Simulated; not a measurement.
ZrMo:
```yaml
crystal:
  lattice:
    - [3.29945, 0.00000, 0.00000]
    - [0.00000, 3.29945, 0.00000]
    - [0.00000, 0.00000, 3.29945]
  atoms:
    - { symbol: Mo, position: [0.00000, 0.00000, 0.00000] }
    - { symbol: Zr, position: [0.50000, 0.50000, 0.50000] }
```

Relaxed with PBEsol.

Problem. Decompose the optical modes at the zone centre into irreducible representations, and say which are infrared and Raman allowed.

Solution. Point group m-3m: Γ_opt = T1u. Infrared: T1u. Raman: none.

Problem. Assign frequencies (DFPT, plane-wave PAW PBEsol).

Solution. T1u 203 cm⁻¹.

Space group Pm-3m (CsCl type). The start of the workflow was typed in or built on a structure type; neither database checked (COD, Materials Project) lists it. Its standing as an ambient phase is unchecked. The cell was relaxed with PBEsol under the symmetry of its start; of distortions, only those at the zone centre were tested. No spin polarisation was allowed. As this level gives no gap, phonon frequencies hold no LO–TO term and depend on the k-mesh and smearing (Fermi–Dirac, 0.1 eV here).

Potentials: the earlier of the program's two PAW sets. The files were generated under PBE; for other functionals the program regenerates the frozen cores, and for LDA and PBEsol the local potential too.
